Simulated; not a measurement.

First guess:

```xyz
4
Lattice="4.5559 0.0000 0.0000 -2.2779 3.9455 0.0000 0.0000 0.0000 7.4260" Properties=species:S:1:pos:R:3 pbc="T T T"
La    0.0000    2.6303    0.0000
La    2.2779    1.3152    3.7130
As    0.0000    2.6303    2.7922
As    2.2779    1.3152    6.5052
```

Theory: DFT, PBE, PAW with the program's default frozen-core files, scalar-relativistic.

Cell and atoms relax within the symmetry of the start on a 9×9×5 k mesh with 0.05 eV Fermi–Dirac smearing.

The start is built from a prototype, known or not as a phase of this compound; the cutoff is 420 eV.

No spin–orbit coupling, which matters for the heavy atoms here.

(1) What is the pressure of the first guess?

(2) What does it relax to?

(3) How much energy does the relaxation release?

Answers

(1) 9.28 GPa.

(2) a = 5.213 Å, b = 5.213 Å, c = 6.148 Å, α = 90.00°, β = 90.00°, γ = 120.00° (conventional cell), 36.17 Å³ per atom:
```
CELL_PARAMETERS angstrom
5.21277 0.00000 0.00000
-2.60639 4.51439 0.00000
0.00000 0.00000 6.14807
ATOMIC_POSITIONS crystal
La 0.33333 0.66667 0.93800
La 0.66667 0.33333 0.43800
As 0.33333 0.66667 0.43800
As 0.66667 0.33333 0.93800
```

(3) 363 meV/atom.

Run time: the run behind this (4 atoms in its input) took 3.2 min on one thread (processor not recorded). The program was a development build.
